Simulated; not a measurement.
## Stress against strain in Pd

```yaml
crystal:
  lattice:
    - [0.00000, 1.94490, 1.94490]
    - [1.94490, 0.00000, 1.94490]
    - [1.94490, 1.94490, 0.00000]
  atoms:
    - { symbol: Pd, position: [0.00000, 0.00000, 0.00000] }
```

Conventional cell: a = 3.890 Å, b = 3.890 Å, c = 3.890 Å, α = 90.00°, β = 90.00°, γ = 90.00°. Around Pd (atom 1) lie 12 Pd at 2.75 Å.

The cell is COD entry 9008478, as deposited and not checked against the literature; nothing was relaxed.

Spin polarisation is left out, and whether a magnetic state lies lower isn't shown here.

Level of theory: DFT, PBEsol, all-electron LAPW, scalar-relativistic.

Sampling and basis: a Γ-centred 18×18×18 k mesh, Fermi–Dirac smearing of 0.05 eV, basis error target 0.25 meV/atom, no spin polarisation.

The strain is applied along the Cartesian axes of the cell as listed (the other components stay zero). Fractional coordinates are held (clamped ions).

σ is the change of stress from the unstrained cell, whose pressure is -2.26 GPa (positive in compression); in σ tension is positive, so slopes are stress–strain coefficients at that pressure. In a metal the k mesh adds noise.

Only quantities that a quadratic follows smoothly over the whole series are listed; rougher ones are left out.

```tsv
εzz	σzz (GPa)	σxx (GPa)
-0.0200	-4.97	-3.72
-0.0100	-2.41	-1.79
0.0000	0.00	0.00
0.0200	4.40	3.18
```

(1) Fit the series and read off the stiffness at zero strain.

(2) One run, at εzz = 0.0100, is withheld. Predict its row.

Results:

(1) Least-squares fits y = p0 + p1 x + p2 x² to the rows give σzz (GPa): p1 = 234, p2 = -720; σxx (GPa): p1 = 172, p2 = -680. So C11 = 234 GPa and C12 = 172 GPa, which gives B = (C11 + 2 C12)/3 = 193 GPa.

(2) The fits give 2.27, 1.66; the run gave 2.27, 1.65.

Timing: 5 timed runs behind this took 17 to 55 s of wall time each (median 50 s), on one thread of Arm Neoverse V1 or Intel Xeon Platinum 8488C (Sapphire Rapids). Launch command: `dft run input.yaml --threads 1 --pin off --max-ram 3072MiB --backend cpu --events-out ev --progress --plain --runs-dir out`. The hosts were shared, and the program was a development build.
